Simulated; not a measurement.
Relaxed-ion elastic tensor of SiRu (CsCl type, Pm-3m) in GPa (Voigt order), PBEsol (plane waves, PAW); density 8.71 g/cm³, 12.32 Å³ per atom.

```
 538   146   146   0.0   0.0   0.0
 146   538   146   0.0   0.0   0.0
 146   146   538   0.0   0.0   0.0
 0.0   0.0   0.0  86.0   0.0   0.0
 0.0   0.0   0.0   0.0  86.0   0.0
 0.0   0.0   0.0   0.0   0.0  86.0
```

Problem. Is the crystal mechanically stable?

Solution. Yes: the smallest eigenvalue of C is 86.0 GPa.

Problem. Work out the Voigt, Reuss and Hill averages.

Solution. K_V = 277, K_R = 277, K_H = 277; G_V = 130, G_R = 111, G_H = 120 GPa.

Problem. Give Young's modulus, Poisson's ratio, Pugh's ratio and the universal anisotropy index.

Solution. E = 9KG/(3K + G) = 315 GPa; ν = 0.31; K/G = 2.30 (ductile by the Pugh limit of 1.75); A_U = 5G_V/G_R + K_V/K_R − 6 = 0.86.

Problem. Estimate the sound speeds and the Debye temperature.

Solution. v_l = √((K + 4G/3)/ρ) = 7090 m/s, v_t = √(G/ρ) = 3720 m/s, mean 4160 m/s; Θ = (h/k)(3n/4πV)^(1/3) v_m = 536 K.

Problem. Give the Zener ratio and Young's modulus along [100], [110] and [111].

Solution. A = 2C44/(C11 − C12) = 0.44; 1/E = S11 − 2(S11 − S12 − S44/2)Γ with Γ = 0, 1/4, 1/3 gives 476, 268, 234 GPa.

Problem. Solve the Christoffel equation for the three sound speeds along [100], [110], [111].

Solution. Eigenvalues of C_ijkl n_j n_l equal ρv². In km/s, slowest first: [100] 3.14, 3.14, 7.86; [110] 3.14, 4.74, 7.01; [111] 4.28, 4.28, 6.71.

The workflow started from a Materials Project entry (that database holds measured and hypothetical structures alike); the Crystallography Open Database copy checked does not list it. Whether it is the stable phase at ambient conditions was not checked. Symmetry was held in the PBEsol relaxation; of distortions, only those at the zone centre were tested. The run is not spin-polarised. As this level gives no gap, shear constants depend on the k-mesh and smearing (Fermi–Dirac, 0.1 eV here).

Potentials: the earlier of the program's two PAW sets. The files were generated under PBE; for other functionals the program regenerates the frozen cores, and for LDA and PBEsol the local potential too.
